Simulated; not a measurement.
According to plane-wave PAW r²SCAN, ZrO2 in the tetragonal phase (P4_2/nmc; Zr on 2a, O on 4d) relaxes to a = 3.601 Å, c = 5.228 Å. Its formation energy from the elements is -3.69 eV/atom, with no fitted shifts.

It is gapped at this level: 4.60 eV (indirect). The valence maximum lies on the M–Γ line, 55 % of the way from M and the conduction minimum at Γ. The screened hybrid HSE06 puts the gap at 5.71 eV. Gap from r²SCAN with spin–orbit coupling: 4.60 eV. The electron mass is 0.63, 0.63, 2.2 mₑ (principal values). The hole mass is 0.70, 2.2, 10 mₑ (principal values).

The bulk modulus is 179 GPa. Bader charges are Zr +2.70, O -1.35 e.

This is a known high-temperature phase of the composition, computed here at zero pressure and temperature. Symmetry was held in the r²SCAN relaxation; its stability against distortions is not shown here. The run is not spin-polarised. The references are the lowest solids computed at this level, not always the standard phases (solids in place of the gases). Spin–orbit coupling is left out wherever it is not named.

Potentials: the later of the program's two PAW sets.
